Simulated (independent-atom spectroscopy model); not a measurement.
Angle-resolved photoemission from 3.5 nm NbN on Si

Calculated: angle-resolved photoelectron peak ratio of a uniform film on a substrate, with effective attenuation lengths from TPP-2M inelastic mean free paths (nominal band gaps) corrected for elastic scattering by the single-scattering albedo, Dirac-Hartree-Slater cross sections, magic-angle geometry in the dipole approximation. Angles are from the surface normal. Film NbN (8.18 g/cm³) on Si (2.33 g/cm³), photon energy 1253.6 eV, peaks Nb 3d5/2 (film) and Si 2s (substrate).

Attenuation lengths: 1.39 nm for the film peak in the film, 1.44 nm for the substrate peak in the film and 2.33 nm in the substrate.

The ratio is R = R∞·[1 − exp(−d/(L_f cos θ))]/exp(−d/(L_s cos θ)), with L_f and L_s the first two lengths and R∞ = 3.147 the ratio of the bulk signals, which holds the third.

| emission angle (°) | film/substrate ratio |
| --- | --- |
| 0 | 32.7 |
| 10 | 34.1 |
| 20 | 38.7 |
| 30 | 48.9 |
| 40 | 71.8 |
| 45 | 94.3 |
| 50 | 134 |
| 55 | 213 |
